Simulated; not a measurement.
A starting guess for Ge2Mo:

```yaml
crystal:
  lattice:
    - [0.00000, 4.20727, 4.35150]
    - [2.44280, 0.00000, 4.35150]
    - [2.44280, 4.20727, 0.00000]
  atoms:
    - { symbol: Ge, position: [0.66350, 0.33650, 0.66350] }
    - { symbol: Ge, position: [0.33650, 0.66350, 0.33650] }
    - { symbol: Ge, position: [0.58650, 0.91350, 0.58650] }
    - { symbol: Ge, position: [0.91350, 0.58650, 0.91350] }
    - { symbol: Mo, position: [0.00000, 0.00000, 0.00000] }
    - { symbol: Mo, position: [0.25000, 0.25000, 0.25000] }
```

What pressure and largest force component does DFT-PBEsol with PAW potentials find here?

0.6 GPa and 0.17 eV/Å.

Cell and atoms are relaxed under the start's symmetry. What changes?

The volume shrinks by 0.0 % and the energy changes by -9 meV/atom; space group Fddd. Structure at the end of this first relaxation, on a coarse k-mesh:
```yaml
crystal:
  lattice:
    - [0.00000, 4.21889, 4.43468]
    - [2.38986, 0.00000, 4.43468]
    - [2.38986, 4.21889, 0.00000]
  atoms:
    - { symbol: Ge, position: [0.66466, 0.33534, 0.66466] }
    - { symbol: Ge, position: [0.33534, 0.66466, 0.33534] }
    - { symbol: Ge, position: [0.58534, 0.91466, 0.58534] }
    - { symbol: Ge, position: [0.91466, 0.58534, 0.91466] }
    - { symbol: Mo, position: [0.00000, 0.00000, 0.00000] }
    - { symbol: Mo, position: [0.25000, 0.25000, 0.25000] }
```

The cell is a constructed one: a structure type filled with these elements; neither database checked (COD, Materials Project) lists it. COD files the formula under space group No. 62. Whether it is the stable phase at ambient conditions was not checked. Symmetry was held in the PBEsol relaxation; whether a distortion lowers the energy is not shown. No spin polarisation was allowed.

Potentials: the earlier of the program's two PAW sets. The files were generated under PBE; for other functionals the program regenerates the frozen cores, and for LDA and PBEsol the local potential too.
